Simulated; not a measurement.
W₂CF₂:
```xyz
5
Lattice="2.8198 0.0000 0.0000 -1.4099 2.4420 0.0000 0.0000 0.0000 38.0000" Properties=species:S:1:pos:R:3 pbc="T T F"
F      0.0000     1.6280    16.0480
W      1.4099     0.8140    17.6059
C      0.0000     0.0000    19.0000
W      0.0000     1.6280    20.3941
F      1.4099     0.8140    21.9520
```
Free-standing layer in the xy plane with vacuum along z and no interaction between images.

Relaxed with r²SCAN+D4.

Problem. All from r²SCAN+D4 in a plane-wave PAW code, unless another level is named. Give the electronic character.

Solution. metallic.

Problem. What about the gap with spin–orbit coupling?

Solution. none.

Problem. Next, the work function?

Solution. 5.67 eV.

Space group P-3m1 (M2XT2 MXene (fcc sites)-type). The layer was typed in or built on a layer type; whether it exists free-standing was not checked. The r²SCAN+D4 relaxation kept the symmetry of its start; its stability against distortions is not shown here. No spin polarisation was allowed. No Hubbard U is applied. Spin–orbit coupling is left out wherever it is not named.

Potentials: the later of the program's two PAW sets.
